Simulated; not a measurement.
TiPbO₃ (cubic perovskite, Pm-3m), a = b = c = 3.9665 Å, α = β = γ = 90.00°.

Relaxed with PBE. DFT-PBE with PAW potentials gives a gap of 1.66 eV.

Q: What gap does HSE06 give on the same cell (PAW)?

A: 2.75 eV, 1.10 eV more. The hybrid was solved on a coarser mesh and at special points; its gap is the smallest among all of these.

```
k  v1 PBE  c1 PBE  v1 HSE06  c1 HSE06
-  ------  ------  --------  --------
Γ   -0.95    1.66     -1.32      2.75
R   -0.33    3.60       ___       ___
M   -0.29    3.29       ___       ___
X    0.00    1.66      0.00      2.76
```

Q: Top valence (v1) and lowest conduction level (c1) in eV from each method's valence maximum (which need not be a listed point): supply the withheld HSE06 values.

A: 
- M, v1 HSE06: -0.58
- M, c1 HSE06: 4.57
- R, v1 HSE06: -0.62
- R, c1 HSE06: 4.96

Cost on shared cores: the PBE run (SCF on a 7×7×7 mesh, then bands and DOS) very roughly 22 core-seconds, the HSE06 run (SCF on 4×4×4, then a few points) very roughly 110 core-seconds; the tasks are unlike.

This is a known high-temperature phase of the composition, computed here at zero pressure and temperature. The PBE relaxation kept the symmetry of its start. At this level the phase is dynamically unstable (imaginary phonons). The run is not spin-polarised. Spin–orbit coupling is left out wherever it is not named.

Potentials: the later of the program's two PAW sets.
